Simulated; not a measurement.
An input:

Input:
```yaml
crystal:
  lattice:
    - [0.0, 5.3307958196, 5.3307958196]
    - [5.3307958196, 0.0, 5.3307958196]
    - [5.3307958196, 5.3307958196, 0.0]
  atoms:
    - { symbol: Mg, position: [0.5, 0.5, 0.5] }
    - { symbol: Mg, position: [0.75, 0.75, 0.75] }
    - { symbol: In, position: [0.125, 0.125, 0.125] }
    - { symbol: In, position: [0.625, 0.125, 0.125] }
    - { symbol: In, position: [0.125, 0.125, 0.625] }
    - { symbol: In, position: [0.125, 0.625, 0.125] }
    - { symbol: S, position: [0.353669077, 0.8821103077, 0.8821103077] }
    - { symbol: S, position: [0.3678896923, 0.3678896923, 0.896330923] }
    - { symbol: S, position: [0.8821103077, 0.353669077, 0.8821103077] }
    - { symbol: S, position: [0.3678896923, 0.3678896923, 0.3678896923] }
    - { symbol: S, position: [0.8821103077, 0.8821103077, 0.8821103077] }
    - { symbol: S, position: [0.3678896923, 0.896330923, 0.3678896923] }
    - { symbol: S, position: [0.8821103077, 0.8821103077, 0.353669077] }
    - { symbol: S, position: [0.896330923, 0.3678896923, 0.3678896923] }
kpoints:
  mp_grid: { grid: [5, 5, 5] }
  band_path:
    path:
      - [[0.0, 0.0, 0.0], [0.5, 0.0, 0.5], [0.625, 0.25, 0.625]]  # Γ-X-U
      - [[0.375, 0.375, 0.75], [0.0, 0.0, 0.0], [0.5, 0.5, 0.5], [0.5, 0.25, 0.75], [0.5, 0.0, 0.5]]  # K-Γ-L-W-X
      - [VBM, CBM]
    npoints: 10
basis: { xc_grid: 2 }
hamiltonian:
  xc: lda
  pseudopotentials: { kind: paw }
scf:
  n_extra_bands: 28
  convergence: { dr2_threshold: 0.0000000001 }
  occupations: { method: fixed }
checkpoint: { write: static.run }
output:
  forces: true
  stress: true
  eigenvalues: true
  cutoff_correction: 700 eV
  dos:
    e_range: [-15.0, 12.0]
    de: 0.05
    nscf_kmesh: { grid: [7, 7, 7] }
    projected: { site_lists: { cell: [In, Mg, S] } }
```

### Question
How many symmetry operations and irreducible k-points will the run report?

### Answer
48 operations, 10 of 125 k-points.

### Question
With a cutoff of 420 eV, how many plane waves at Γ?

### Answer
5961.

It took around 2.2 core-minutes (rough) on shared server cores.

Space group Fd-3m (spinel). The workflow started from a Materials Project entry (that database holds measured and hypothetical structures alike); the Crystallography Open Database files this formula in space group No. 227, but the cells were not matched. Its standing as an ambient phase is unchecked. The cell was relaxed with LDA under the symmetry of its start; of distortions, only those at the zone centre were tested.

Potentials: the later of the program's two PAW sets.

The program is a plane-wave DFT code.
